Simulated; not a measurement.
**Is this K₄CuPb stable against decomposition?**

All numbers below come from DFT PBE, scalar-relativistic, plane waves, PAW. All cells share a 420 eV cutoff and Γ-centred k meshes spaced at most about 0.3 Å⁻¹ (about 0.25 or finer for metals, 2π included). No spin polarisation.

Formation energies are uncorrected and refer to the elements' standard structures at the same level.

Temperature and zero-point effects are left out. Spin–orbit coupling, which can matter for Pb, is left out.

The competitors are the elements and 4 reference phases of this chemical system (from databases or known types: K5Pb24, KPb, KPb2, KPb3), relaxed at the same level; some compounds that the Crystallography Open Database lists (K4Pb9) aren't among them, so the margin is a lower bound.

The candidate was reached from: random cell.

Space group P-43m (No. 215). a = 7.543 Å, b = 7.543 Å, c = 7.543 Å, α = 90.00°, β = 90.00°, γ = 90.00°
| atom | site | symmetry | x | y | z |
| --- | --- | --- | --- | --- | --- |
| K | 4e | .3m | 0.2393 | 0.2393 | 0.2393 |
| Cu | 1a | -43m | 0.0000 | 0.0000 | 0.0000 |
| Pb | 1b | -43m | 0.5000 | 0.5000 | 0.5000 |

Task: Into what would it decompose?

Result: Its formation energy is 0.387 eV/atom. The lowest competing mixture at this composition is this:

```json
{"phase": "K", "space group": "-", "source": "element", "share of atoms": "0.5000", "ΔE_f (eV/atom)": "-0.0013"}
{"phase": "Cu", "space group": "-", "source": "element", "share of atoms": "0.1667", "ΔE_f (eV/atom)": "-0.0001"}
{"phase": "KPb", "space group": "I4_1/acd (No. 142)", "source": "Materials Project", "share of atoms": "0.3333", "ΔE_f (eV/atom)": "-0.244"}
```

The lowest database cells of K (-0.0013) and Cu (-0.0001) lie slightly below the reference, hence the non-zero entries.

The mixture lies at -0.082 eV/atom, and the candidate lies at least 0.47 eV/atom above it. The candidate matches no cell in the subsets of the Crystallography Open Database and the Materials Project at hand. A phase this far over the hull is unlikely to be made.
